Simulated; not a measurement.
Mo$_{2}$H$_{2}$NO$_{2}$:
```xyz
7
Lattice="2.8276 0.0000 0.0000 -1.4138 2.4488 0.0000 0.0000 0.0000 42.0000" Properties=species:S:1:pos:R:3 pbc="T T F"
H      0.0000     1.6325    17.1378
O      0.0000     1.6325    18.1167
Mo     1.4138     0.8163    19.5508
N      0.0000     0.0000    21.0000
Mo     0.0000     1.6325    22.4492
O      1.4138     0.8163    23.8833
H      1.4138     0.8163    24.8622
```
Free-standing layer in the xy plane with vacuum along z and no interaction between images.

In-plane strain on the PBE-relaxed layer, atoms relaxed; PBE (plane waves, PAW). Strained cells keep their symmetry and size, so buckling under compression is not allowed; words on stability below refer to the unstrained layer.

```
strain x / y (%)  ΔE (meV/atom)  tension xx (N/m)  tension yy (N/m)  thickness (Å)  work function (eV)
----------------  -------------  ----------------  ----------------  -------------  ------------------
-4 / -4                    44.6            -20.27            -20.27           7.84                2.44
-2 / -2                    10.3             -8.86             -8.86           7.79                2.35
-1 / 0                      0.9             -3.13             -0.91           7.74                2.30
0 / 0                       0.0              0.00              0.00           7.72                2.28
1 / 0                       0.8              2.55              0.97           7.71                2.27
2 / 2                       8.4              6.42              6.42           7.65                2.24
4 / 4                      31.2             11.23             11.23           7.56                2.20
```

Space group P-3m1 (M2XT2 MXene (fcc sites)-type). The layer was typed in or built on a layer type; whether it exists free-standing was not checked. The PBE relaxation kept the symmetry of its start; whether a distortion lowers the energy is not shown. The workflow began spin-polarised and lost its moments. No Hubbard U is applied.

Potentials: the later of the program's two PAW sets.
